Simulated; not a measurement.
TlI:
```yaml
crystal:
  lattice:
    - [4.24541, 0.00000, 0.00000]
    - [0.00000, 4.24541, 0.00000]
    - [0.00000, 0.00000, 4.24541]
  atoms:
    - { symbol: Tl, position: [0.00000, 0.00000, 0.00000] }
    - { symbol: I, position: [0.50000, 0.50000, 0.50000] }
```

Relaxed with r²SCAN+D4. Special points in fractions of this cell's reciprocal vectors: Γ (0.000, 0.000, 0.000); X (0.000, 0.500, 0.000); M (0.500, 0.500, 0.000); R (0.500, 0.500, 0.500).

Task: List the band energies nearest the valence-band maximum at these points for the unnamed program at the r²SCAN+D4 with spin–orbit coupling level (PAW).

Result: In eV from the valence-band maximum; about four levels below and three above (degenerate sets whole), none deeper than 8.9 eV; points with the same levels are listed once.

| k | below | above |
|---|---|---|
| Γ | -0.72 -0.72 -0.72 -0.72 | 5.14 5.14 6.26 6.26 6.26 6.26 |
| X | -0.14 -0.14 0.00 0.00 | 2.07 2.07 4.54 4.54 |
| M | -2.66 -2.66 -0.31 -0.31 | 4.31 4.31 5.21 5.21 |
| R | -1.57 -1.57 -1.57 -1.57 | 1.20 1.20 2.27 2.27 2.27 2.27 |

Space group Pm-3m (CsCl type). The first step of the workflow began from a Materials Project structure, measured or hypothetical; the Crystallography Open Database files this formula in space group No. 221, but the cells were not matched. Whether it is the stable phase at ambient conditions was not checked. The r²SCAN+D4 relaxation kept the symmetry of its start; whether a distortion lowers the energy is not shown.

Potentials: the later of the program's two PAW sets.
